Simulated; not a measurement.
The computed numbers are results of PBE, scalar-relativistic (no spin polarisation) in a plane-wave PAW code at 600 eV, Γ-centred 8×8×10 mesh, 0.05 eV Gaussian smearing; PAW files: the program's generated set soft_2.

The calculation on XHg2, where X is one element, gave:

```
Space group                                           : P6/mmm (No. 191)
Conventional cell                                     : a = 5.152 Å, b = 5.152 Å, c = 3.850 Å, α = 90.00°, β = 90.00°, γ = 120.00°
Volume                                                : 29.50 Å³/atom
Band gap                                              : zero (metallic)
Density of states at the Fermi level                  : 0.90 states/(eV·atom)
Bader charges                                         : X 1.50; Hg -0.75 e
f electrons (orthogonalised atomic orbitals)          : X 0.56
Formation energy from the elements (0 K, uncorrected) : -0.49 eV/atom
Bulk modulus (Birch–Murnaghan)                        : 45 GPa
```

Sites: X on 1a, Hg on 2d.

Q: Which element is X?
A. Ac
B. Th
C. Fr
D. Pa

A: A. X is Ac, so the compound is AcHg2.

The start was a prototype's sites filled with these elements, not a measured cell.

These numbers lack spin–orbit coupling.

Wall time of the runs with 3 atoms in the input, where recorded: PBE fixed-volume relaxation (7 runs), 69 s to 2 min each; PBE single point, 2.4 min. They ran on 2 threads (processor not recorded). The times give a sense of scale, and aren't a controlled comparison. The program was a development build.
